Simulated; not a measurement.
TaRu (rock salt), relaxed and computed with several functionals (plane waves, PAW).

```
functional  a (Å)  ΔH_f (eV/atom)  B₀ by P(V) fit (GPa)
----------  -----  --------------  --------------------
PBE         5.207            0.34                   200
PBEsol      5.147            0.40                   218
r²SCAN          ?               ?                     ?
```

### Question
Some entries are withheld; supply them.

### Answer

- r²SCAN, a (Å): 5.169
- r²SCAN, ΔH_f (eV/atom): 0.33
- r²SCAN, B₀ by P(V) fit (GPa): 214

Typed or built starts, not in the databases checked: TaRu, rock salt. Unstable at this level: TaRu, rock salt with PBEsol; TaRu, rock salt with r²SCAN. All cells were relaxed under the symmetry of their starts (and spin orders); stability against distortions was not tested throughout. Rows with no word on spin ran without spin polarisation. Scalar-relativistic: spin–orbit coupling is off unless named, which matters more the heavier the elements.

Potentials: the later of the program's two PAW sets.

The program is a plane-wave DFT code.

Formation energies count from the lowest solids of the elements computed at the same level, not from gases.
